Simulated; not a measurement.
## Bi2Te3 at a changed volume — field gradients at the nuclei

The cell is a COD entry, relaxed with PBE at fixed cell and then changed (volume scaled by 1.04, ions relaxed).

```cif
data_structure
_symmetry_space_group_name_H-M 'P 1'
_symmetry_Int_Tables_number 1
_cell_length_a 10.6142
_cell_length_b 10.6142
_cell_length_c 10.6142
_cell_angle_alpha 24.166
_cell_angle_beta 24.166
_cell_angle_gamma 24.166
_cell_volume 176.13
loop_
_atom_site_label
_atom_site_type_symbol
_atom_site_fract_x
_atom_site_fract_y
_atom_site_fract_z
_atom_site_occupancy
Bi1 Bi 0.39914 0.39914 0.39914 1
Bi2 Bi 0.60086 0.60086 0.60086 1
Te3 Te 0.00000 0.00000 0.00000 1
Te4 Te 0.21197 0.21197 0.21197 1
Te5 Te 0.78803 0.78803 0.78803 1
```

Sites (sets of like atoms) are named by element and the number of their first atom in this list.

Computed with an electronic-structure code: DFT, PBE, plane waves and PAW, scalar-relativistic, 420 eV cutoff, Γ-centred 12×12×12 k-points, Fermi–Dirac smearing 0.02 eV.

C_Q = eQV_zz/h, which is 24.18 MHz for Q = 1 b and V_zz = 10²¹ V/m²; η = (V_xx − V_yy)/V_zz.

²⁰⁹Bi: I = 9/2, Q = -516.0 mb. Nuclear quadrupole moments: year-2017 set (Pyykkö).

```json
{"site": "Bi", "atoms (order as listed)": "1, 2", "first shell": "6 Te at 3.09–3.27 Å", "V_zz (10²¹ V/m²)": "1.82", "η": "0.00", "C_Q (MHz)": "-22.7"}
{"site": "Te3", "atoms (order as listed)": "3", "first shell": "6 Bi at 3.27 Å", "V_zz (10²¹ V/m²)": "8.74", "η": "0.00", "C_Q (MHz)": "–"}
{"site": "Te4", "atoms (order as listed)": "4, 5", "first shell": "3 Bi at 3.09 Å", "V_zz (10²¹ V/m²)": "-2.80", "η": "0.00", "C_Q (MHz)": "–"}
```

An axis of threefold or higher order runs through Bi, Te3 and Te4, so V_zz lies along it and η is zero.

Te has no stable isotope with a ground-state quadrupole moment in the table, so no C_Q is given.

Spin–orbit coupling is left out, which by the program's warning shifts gradients at and beside heavy atoms such as Bi by some per cent, and by up to a factor of two. With a gap of 0.3 eV on this mesh, the gradients can still move by some per cent as the k-mesh gets denser.

Time and hardware: the run behind this (5 atoms in its input) needed 4.2 min of wall time on one thread of Intel Xeon Platinum 8259CL (Skylake/Cascade Lake), with a peak memory of 1.5 GiB. Command: `dft run input.yaml --threads 1 --pin off --max-ram 3072MiB --backend cpu --events-out ev --progress --plain --runs-dir out`. The host was shared with other jobs. The program was a development build.
